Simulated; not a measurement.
La₃Ni₂O₇ (space group I4/mmm, the tetragonal high-pressure form, here relaxed at zero pressure)

```yaml
crystal:
  lattice:
    - [-1.89580, 1.89580, 10.00742]
    - [1.89580, -1.89580, 10.00742]
    - [1.89580, 1.89580, -10.00742]
  atoms:
    - { symbol: La, position: [0.50000, 0.50000, 0.00000] }
    - { symbol: La, position: [0.67827, 0.67827, 0.00000] }
    - { symbol: La, position: [0.32173, 0.32173, 0.00000] }
    - { symbol: Ni, position: [0.09691, 0.09691, 0.00000] }
    - { symbol: Ni, position: [0.90309, 0.90309, 0.00000] }
    - { symbol: O, position: [0.90422, 0.40422, 0.50000] }
    - { symbol: O, position: [0.09578, 0.59578, 0.50000] }
    - { symbol: O, position: [0.40422, 0.90422, 0.50000] }
    - { symbol: O, position: [0.59578, 0.09578, 0.50000] }
    - { symbol: O, position: [0.79651, 0.79651, 0.00000] }
    - { symbol: O, position: [0.20349, 0.20349, 0.00000] }
    - { symbol: O, position: [0.00000, 0.00000, 0.00000] }
```

The slice is a (001) plane (indices of the conventional cell) through the point (0.596, 0.096, 0.500) (fractional), spanned by u = [101] and v = [011] in vectors of this cell: u (3.79 Å) and v (3.79 Å, at 90° to u). It covers one period; positions are fractions (u, v).

Level of theory: PBEsol (plane waves to 420 eV, PAW, scalar-relativistic). k mesh 12×12×12. Near the nuclei the fields are pseudised (PAW); where an atom keeps semicore shells as valence, they peak there. La3Ni2O7 is run without spin polarisation and with no Hubbard U. La3Ni2O7 was placed on the given prototype; this tetragonal form is known under high pressure, while at ambient pressure the crystal is orthorhombic, with tilted octahedra. La3Ni2O7 was relaxed with its symmetry unable to fall.

What is the valence density on the shortest Ni–O line in this plane (1.90 Å), at its midpoint?

0.73 e/Å³.

What is the ELF at the midpoint of the shortest Ni–O line in this plane (1.90 Å)?

0.21.

Predict the map of the electron localisation function (ELF) on the slice.


```
|xxxxxx99996622112233xxxxxxxxxx33221122669999xxxx|
|xxxx889988551111223344xxxxxx443322111155889988xx|
|999999997744111122333333333333332211114477999999|
|999999886633111111222222112222221111113366889999|
|999988663311000011111111111111111100001133668899|
|776655331100000011111122222211111100000011335566|
|443322110000001133445566666655443311000000112233|
|111100000000113366778899999988776633110000000011|
|000000000011336688999999889999998866331100000000|
|0000000000225588999988xxxxxx88999988552200000000|
|00000000113366999999xxxxxxxxxx999999663311000000|
|00000000114477999999xxxxxxxxxx999999774411000000|
|00000000113366999999xxxxxxxxxx999999663311000000|
|0000000000225588999988xxxxxx88999988552200000000|
|000000000011336688999999889999998866331100000000|
|111100000000113366778899999988776633110000000011|
|443322110000001133445566666655443311000000112233|
|776655331100000011111122222211111100000011335566|
|999988663311000011111111111111111100001133668899|
|999999886633111111222222112222221111113366889999|
|999999997744111122333333333333332211114477999999|
|xxxx889988551111223344xxxxxx443322111155889988xx|
|xxxxxx99996622112233xxxxxxxxxx33221122669999xxxx|
|xxxxxx88996622111133xxxxxxxxxx33111122669988xxxx|
```
Scale: ten equal steps from 0.03 (start of '0') to 0.84 (end of '9'), in the order '0123456789'. Values: electron localisation function (ELF). The map has 24 points along u (two characters each, u = 0 at the left) and 24 along v (v = 0 in the bottom row). Points within 0.4 Å of a nucleus are blanked (x), as the pseudised field means little there.
